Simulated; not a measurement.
The relaxed structure here is a generated cell of Si3N4: the first start was made by a random draw of sites in a space group, and the end was not matched to a known phase here, so it may be hypothetical. Known forms of Si3N4 include space group No. 176.

A relaxed structure of Si3N4. Space group P6/mmm (No. 191). The numbers are results of r2SCAN (plane waves to 500 eV, PAW, scalar-relativistic), not measurements.

Space group P6/mmm (No. 191); a = 6.1397 Å, b = 6.1397 Å, c = 3.7876 Å, α = 90.00°, β = 90.00°, γ = 120.00°

| atom | site | symmetry | x | y | z |
|---|---|---|---|---|---|
| N | 2c | -6m2 | 0.3333 | 0.6667 | 0.0000 |
| N | 2d | -6m2 | 0.3333 | 0.6667 | 0.5000 |
| Si | 3f | mmm | 0.0000 | 0.5000 | 0.0000 |

For Si3N4, the volume per atom is 17.66 Å³. The band gap comes out as zero (metallic). The density of states at the Fermi level comes out as about 0.53 states/eV/atom (0.05 eV Fermi–Dirac broadening, 9×9×12 k-mesh) and the shortest distances is N–Si 1.77 Å; N–N 1.89 Å; Si–Si 3.07 Å. The k-mesh is 9×9×12.

Band energies at high-symmetry points (eV from the Fermi level; labels of this space group; no spin-orbit coupling), from −5 eV up to 1.6 eV:

```json
[
 {"point": "Γ", "energies": "-3.67 -1.16 -1.16 -0.43 -0.43 0.43 0.43"},
 {"point": "M", "energies": "-2.03 -1.34 -1.23 -1.03 -0.12 -0.03 0.03 0.47"},
 {"point": "K", "energies": "-1.53 -1.53 -1.27 -1.19 -0.22 -0.22 0.04 1.48 1.48"},
 {"point": "A", "energies": "-3.68 -3.68 -2.84 -1.56 -1.56 -1.44 -1.01 0.44 0.61 0.61 0.66"},
 {"point": "L", "energies": "-3.80 -3.31 -2.40 -1.33 -1.23 -1.13 -1.08 -0.48 0.51 0.53 0.62 0.62"},
 {"point": "H", "energies": "-3.88 -2.86 -2.86 -1.24 -1.11 -1.11 -0.60 -0.60 -0.42 0.55 0.55"}
]
```

The run was held without spin polarisation, so magnetic states were not tried.

The run could not lose the symmetry of its start: the end is stationary, and may be a saddle point rather than a minimum.

All atoms sit on sites fixed by symmetry, so only the cell could relax.
